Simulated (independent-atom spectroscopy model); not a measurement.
# X-ray reflectivity of ZnO / Nb / Ni / Ta / GaAs

Model calculation of the specular X-ray reflectivity by Parratt recursion with Névot-Croce roughness and Henke factors; no beam divergence or background; θ is the grazing angle of incidence, not 2θ. Photon energy 8047.8 eV; layers from the top.

```csv
layer,density (g/cm³),thickness (nm),roughness of its top (nm)
ZnO,4.96,12.6,0.45
Nb,8.11,2.23,0.4
Ni,7.93,3.74,0.74
Ta,15.16,23.2,0.65
GaAs,5.32,substrate,0.69
```

```tsv
θ (°)	log₁₀ R
0.07	0.00
0.09	-0.01
0.11	-0.01
0.13	-0.01
0.15	-0.01
0.17	-0.01
0.19	-0.01
0.21	-0.02
0.23	-0.02
0.25	-0.02
0.27	-0.03
0.29	-0.04
0.31	-0.05
0.33	-0.08
0.35	-0.15
0.37	-0.28
0.39	-0.31
0.41	-0.23
0.43	-0.20
0.45	-0.24
0.47	-0.40
0.49	-0.85
0.51	-1.71
0.53	-1.98
0.55	-1.35
0.57	-1.18
0.59	-1.44
0.61	-2.16
0.63	-2.23
0.65	-2.05
0.67	-2.16
0.69	-2.03
0.71	-1.87
0.73	-1.95
0.75	-2.26
0.77	-2.21
0.79	-1.89
0.81	-1.79
0.83	-1.93
0.85	-2.32
```

The reflectivity stays below one half from 0.47° on. Away from its ends the grid shows 5 minima deeper than 0.02 in log₁₀ R, and log₁₀ R is -2.3 at 0.85°.
